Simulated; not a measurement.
Question: Monolayer B (χ3 borophene-type, Cmmm in the vacuum cell, 4 atoms) is relaxed with plane-wave PAW r²SCAN+D4. What in-plane lattice and thickness result?

Answer: a = 4.435 Å, b = 4.435 Å, γ = 141.9°; 0.00 Å between the outermost nuclei.

Electronic character: metallic. Work function: 4.82 eV.

The layer was typed in or built on a layer type; whether it exists free-standing was not checked. It is flat by the symmetry kept. Symmetry was held in the r²SCAN+D4 relaxation; whether a distortion lowers the energy is not shown.

Potentials: the later of the program's two PAW sets.
